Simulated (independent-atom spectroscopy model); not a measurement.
Calculated: refractive index n = 1 − δ + i β from Henke atomic scattering factors, independent atoms; the tables cover 30 eV to 30 keV.

The intended calculation: AlNi₂O₄, density 5.225 g/cm³, photon energy 1253.6 eV.

Problem. The run returned δ = 6.286e-01 and β = 1.862e-01. What was wrong with the input?

Solution. The density was typed in kg/m³, 1000 times too large, and δ and β scale with it. The sound input gives δ = 6.286e-04 and β = 1.862e-04. The typed input was:

```yaml
formula: AlNi2O4
density: 5225   # g/cm3
photon_energy: 1253.6   # eV
```
